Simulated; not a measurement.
The end point of a relaxation of Sr. Space group Im-3m (No. 229), bcc (W type). Calculation: r2SCAN (plane waves to 500 eV, PAW, scalar-relativistic).

```cif
data_Sr2
_chemical_formula_sum 'Sr2'
_space_group_name_H-M_alt 'Im-3m'
_space_group_IT_number 229
_space_group_name_Hall '-I 4 2 3'
_cell_length_a 4.81369
_cell_length_b 4.81369
_cell_length_c 4.81369
_cell_angle_alpha 90.000
_cell_angle_beta 90.000
_cell_angle_gamma 90.000
loop_
_atom_site_label
_atom_site_type_symbol
_atom_site_symmetry_multiplicity
_atom_site_Wyckoff_symbol
_atom_site_fract_x
_atom_site_fract_y
_atom_site_fract_z
_atom_site_occupancy
Sr1 Sr 2 a 0.00000 0.00000 0.00000 1
```
(The calculation used a cell of 1 atom; values per cell refer to that cell.)

| Property | Result |
|---|---|
| Volume per atom | 55.77 Å³ |
| Band gap | zero (metallic) |
| Density of states at the Fermi level | about 1.4 states/eV/atom (0.05 eV Fermi–Dirac broadening, 14×14×14 k-mesh) |
| Shortest distances | Sr–Sr 4.169 Å (8 neighbours) |
| k-mesh | 14×14×14 |

Band energies at high-symmetry points (eV from the Fermi level; labels of this space group; no spin-orbit coupling), from −5 eV up to 2.4 eV:

```json
[
 {"point": "Γ", "energies": "-3.83"},
 {"point": "H", "energies": "-0.09 -0.09"},
 {"point": "N", "energies": "-0.96 0.09 1.46"},
 {"point": "P", "energies": "0.37 0.37 0.37"}
]
```

No spin polarisation in the result.

The run could not lose the symmetry of its start.

The relaxed structure has the type that Sr is known to take under pressure; here it was relaxed at zero pressure, from a generated start.
